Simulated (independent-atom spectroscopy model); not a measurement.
K₃YV₂O₈: photoelectron survey

Material: K₃YV₂O₈, density 3.16 g/cm³ (from a cell in the Crystallography Open Database). Simulated survey. Each area is atoms × Dirac-Hartree-Slater cross section × dipole angular factor (unpolarised light) × TPP-2M mean free path, with flat transmission and tabulated elemental binding energies, so there are no chemical shifts. The TPP-2M gap parameter is set to 0, which shortens the paths if the solid is an insulator. Listed are full shells bound by more than 14 eV, with kinetic energy above 150 eV and area above 1 % of the strongest (a doublet is listed only if both partners pass the cuts on binding and kinetic energy, and then whole if its stronger partner passes 1 %); Auger lines and the 2s levels of N, O and F are left out, and shallow levels are bands in real solids.

Conditions: photon energy 1486.7 eV, 54.7° between source and analyser.

Peaks as binding energy (eV) (assignment, relative intensity): 18.3 (K 3p, 6.5), 23.1 (Y 4p3/2, 3.6), 24.4 (Y 4p1/2, 1.9), 34.8 (K 3s, 5.1), 37.2 (V 3p, 11.7), 43.8 (Y 4s, 1.9), 66.3 (V 3s, 6.3), 155.8 (Y 3d5/2, 19.4), 157.7 (Y 3d3/2, 13.4), 294.6 (K 2p3/2, 39.9), 297.3 (K 2p1/2, 20.4), 298.8 (Y 3p3/2, 24.1), 310.6 (Y 3p1/2, 12.3), 378.6 (K 2s, 33.5), 392.0 (Y 3s, 9.6), 512.1 (V 2p3/2, 54.1), 519.8 (V 2p1/2, 27.8), 532.0 (O 1s, 100.0), 626.7 (V 2s, 28.6).
